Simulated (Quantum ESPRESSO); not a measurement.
```
CELL_PARAMETERS angstrom
      3.08011     0.00000     0.00000
      0.00000     3.08011     0.00000
      0.00000     0.00000     4.51830
ATOMIC_POSITIONS crystal
  N  0.50000 0.00000 0.74007
  N  0.00000 0.50000 0.25993
  Al 0.50000 0.50000 0.50000
  Ga 0.00000 0.00000 0.00000
```

The PBEsol cell relaxed from Materials Project entry mp-1008556 was given a biaxial strain of -2 % along x and y, z relaxed, and the atoms were relaxed again.

Question: What does PBE (stringent potentials; pw.x of Quantum ESPRESSO, ONCV potentials, no spin-orbit coupling) give for the electronic structure near the Fermi level?

Answer: The PBE gap is direct, 2.93 eV at Γ. Spin-orbit splittings are left out.

The structure is a Materials Project entry; no match was found in the copy of COD used, and its stability was not checked.
